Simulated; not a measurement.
# PaMn (CuAu-type structure)

Level of theory: DFT, PBEsol, scalar-relativistic, collinear spin; plane waves to 420 eV with PAW datasets, Γ-centred 10×10×8 mesh, 0.05 eV Gaussian smearing; PAW files: the program's generated set soft_2.

```
Pa Mn
1.0
     2.89545    0.00000    0.00000
     0.00000    2.89545    0.00000
     0.00000    0.00000    4.20469
Pa Mn
1 1
Direct
  0.00000 0.00000 0.00000
  0.50000 0.50000 0.50000
```

The structure was built from a prototype; whether the compound forms in it isn't claimed.

Magnetic state: ferromagnetic, site spin moments Pa -0.24; Mn 2.11 μB.

The cell above was scaled in volume, and shape and atoms were relaxed at each volume within its symmetry. Energies are counted from the cell above.

The cell is relaxed to zero pressure at this level.

| V (Å³/atom) | ΔE (meV/atom) | P (GPa) | largest moment (μB) |
| --- | --- | --- | --- |
| 16.92 | 11.0 | 4.9 | 1.93 |
| 17.27 | 2.8 | 2.4 | 2.03 |
| 17.63 | 0.0 | 0.0 | 2.11 |
| 17.98 | ? | ? | ? |
| 18.33 | 8.9 | -4.0 | 2.29 |

(1) Fill in the withheld row.

(2) What do the points give for the equilibrium volume, the bulk modulus and its pressure derivative (third-order Birch–Murnaghan)?

Answers:

(1) ΔE (meV/atom): 2.3, P (GPa): -2.1, largest moment (μB): 2.21.

(2) V0 = 17.63 Å³/atom, B0 = 112 GPa, B0′ isn't fixed: the energies give 5.2, and a fit of the pressures differs by over 0.35.

B0·V0 = 111.7 GPa × 17.63 Å³ = 12.29 eV/atom sets the scale: near the minimum ΔE ≈ ½ B0 V0 x², with x = V/V0 − 1, and a pressure of 1.1 GPa squeezes the volume by about 1 %. At the ends of the curve: x = −4.0 % predicts 10.0 meV/atom and the run gives 11.0; x = +4.0 % predicts 9.6 meV/atom and the run gives 8.9. The lopsidedness is anharmonic: atoms resist being pushed together more than being pulled apart.

The moment grows with the volume: wider spacing narrows the bands, and exchange then polarises them more fully.

The moments change along the equation of state, so B0 holds a magnetic softening and is less sure. Spin–orbit coupling, which matters for such heavy elements, is left out. The run wasn't fully tested for a lower electronic state. Site moments are of spin, integrated over atomic spheres. The run is a metal.

Time and hardware: 5 of the runs behind this (inputs of 2 atoms) took 18 to 33 s of wall time each (median 20 s), on 4 threads (processor not recorded). The program was a development build.
